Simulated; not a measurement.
# GaB₂Sb₃ and its competing phases

Method: DFT PBE, scalar-relativistic, plane waves, PAW. All cells share a 420 eV cutoff and Γ-centred k meshes spaced at most about 0.3 Å⁻¹ (about 0.25 or finer for metals, 2π included). No spin polarisation.

The zero of energy is the elements' standard structures at the same level; no fitted shifts are applied.

All energies are static (0 K, no zero-point motion). These runs have no spin–orbit coupling, which can matter for Sb.

The competitors are the elements and 3 reference phases of this chemical system (from databases or known types: Ga3Sb, GaSb, GaSb3), relaxed at the same level; other known phases may be missing.

The candidate was reached from: Ga and B ordered on zinc blende sites.

```xyz
6
Lattice="-1.9589 1.9589 8.5146 1.9589 -1.9589 8.5146 1.9589 1.9589 -8.5146" Properties=species:S:1:pos:R:3 pbc="T T T"
Ga    0.0000    0.0000    0.0000
B     0.0000    0.0000   11.4948
B     0.0000    0.0000    5.5344
Sb    0.0000    1.9589    4.2573
Sb    1.9589    0.0000    6.8150
Sb    1.9589    0.0000    1.6996
```

**Question.** Into what would it decompose?

**Answer.** Its formation energy is 0.318 eV/atom. The lowest competing mixture at this composition is this:

```json
{"phase": "B", "space group": "-", "source": "element", "share of atoms": "0.3333", "ΔE_f (eV/atom)": "0.000"}
{"phase": "Sb", "space group": "-", "source": "element", "share of atoms": "0.3333", "ΔE_f (eV/atom)": "-0.0015"}
{"phase": "GaSb", "space group": "F-43m (No. 216)", "source": "Materials Project", "share of atoms": "0.3333", "ΔE_f (eV/atom)": "-0.166"}
```

The lowest database cell of Sb (-0.0015) lies slightly below the reference, hence the non-zero entry.

The mixture lies at -0.056 eV/atom, and the candidate lies 0.37 eV/atom above it. The candidate matches no cell in the subsets of the Crystallography Open Database and the Materials Project at hand. A phase this far over the hull is unlikely to be made.
